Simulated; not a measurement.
YbZn (CsCl type, space group No. 221), a = b = c = 3.544 Å, α = β = γ = 90.00°.

A property workflow with plane-wave PAW r²SCAN, all on one shared machine, so costs are rough. They are CPU times relative to one bare SCF run on the 12×12×12 mesh. The first relaxation started spin-polarised and took four steps. The DOS used a denser 18×18×18 mesh.

```json
[
 {"step": "first relaxation (coarse mesh)", "k-mesh, cutoff": "9×9×9, 500 eV", "relative cost": "7"},
 {"step": "final relaxation", "k-mesh, cutoff": "12×12×12, 500 eV", "relative cost": "?"},
 {"step": "SCF, bands and DOS", "k-mesh, cutoff": "12×12×12, 500 eV", "relative cost": "?"},
 {"step": "SCF and bands with spin–orbit coupling", "k-mesh, cutoff": "9×9×9, 500 eV", "relative cost": "7"},
 {"step": "Bader charges", "k-mesh, cutoff": "12×12×12, 500 eV", "relative cost": "?"},
 {"step": "six volumes for the equation of state", "k-mesh, cutoff": "12×12×12, 500 eV", "relative cost": "6"}
]
```

Task: Estimate the withheld costs.

Result: 
- Bader charges, relative cost: 2
- SCF, bands and DOS, relative cost: 3
- final relaxation, relative cost: 2

Space group Pm-3m (CsCl type). The workflow started from an entry of the Crystallography Open Database (COD). Whether it is the stable phase at ambient conditions was not checked. The cell was relaxed with r²SCAN under the symmetry of its start; its stability against distortions is not shown here. The workflow began spin-polarised and lost its moments. The Yb 4f shell came out nearly full, and the result is non-magnetic. The 4f shell is in the valence. No Hubbard U is applied. Spin–orbit coupling is left out wherever it is not named.

Potentials: the later of the program's two PAW sets.
